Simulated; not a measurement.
Here is the system:

NdSb:
```
NdSb
1.0
    0.00000     3.21138     3.21138
    3.21138     0.00000     3.21138
    3.21138     3.21138     0.00000
Sb Nd
1 1
Direct
  0.50000   0.50000   0.50000
  0.00000   0.00000   0.00000
```
Starting moments (μB, in the order of the atoms Sb Nd): -0.2 3.1.

This is the r²SCAN-relaxed structure.

Problem. All from r²SCAN in a plane-wave PAW code, unless another level is named. Give the electronic character.

Solution. metallic (no gap).

Problem. Next, the density of states at the Fermi level?

Solution. 0.06 states/eV per atom (mean over ±0.08 eV).

Space group Fm-3m (rock salt). The workflow started from an entry of the Crystallography Open Database (COD). Whether it is the stable phase at ambient conditions was not checked. The cell was relaxed with r²SCAN under the symmetry of its start; whether a distortion lowers the energy is not shown. Magnetic state: ferromagnetic, the only order run, not a proven ground state. The cell computed holds one magnetic atom, so no antiferromagnetic order was within reach. Caveat: open 4f shells can settle in a state that is not the lowest. Other orbital occupations within this spin state were not tried. No Hubbard U is applied. Spin–orbit coupling is left out wherever it is not named.

Potentials: the later of the program's two PAW sets.
